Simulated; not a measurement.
A slice through NbAs (NbAs type, space group I4_1md). The slice is one period of a (100) plane (indices of the conventional cell) through atoms, with edges u (3.47 Å) and v (11.75 Å, at 90° to u); positions are given as fractions (u, v).

Calculation: PBE (plane waves to 420 eV, PAW, scalar-relativistic). k mesh 19×19×19. Near the nuclei the fields are pseudised (PAW); where an atom keeps semicore shells as valence, they peak there. At this level the bands of NbAs touch or barely overlap. NbAs is run without spin polarisation. NbAs was relaxed with its symmetry unable to fall. Relaxed NbAs has the space group of a phase filed in the COD or a table of measured cells, and wasn't matched to it further.

```
|863211236|
|443222234|
|222344322|
|222566522|
|113666631|
|113666631|
|112466421|
|111233211|
|111111111|
|211111111|
|432111123|
|664111146|
|665211256|
|664211246|
|653111135|
|331111113|
|111000011|
|110000001|
|100000000|
|110000001|
|111222211|
|112344321|
|123588532|
|113699631|
|012588521|
|002344320|
|001222210|
|001111110|
|221111112|
|432211223|
|863211236|
|984211248|
```
Scale: ten equal steps from -1.15 (start of '0') to 1.53 (end of '9'), in the order '0123456789'. Values: log₁₀ of the valence density in e/Å³. The map has 9 points along u (one character each, u = 0 at the left) and 32 along v (v = 0 in the bottom row). The scale is logarithmic, as a density can span decades between atoms and voids.

### Question
Locate and name the atoms in the plane.

### Answer
Nb at (0.00, 0.58); Nb at (0.50, 0.83); As at (0.00, 0.00); As at (0.50, 0.25).
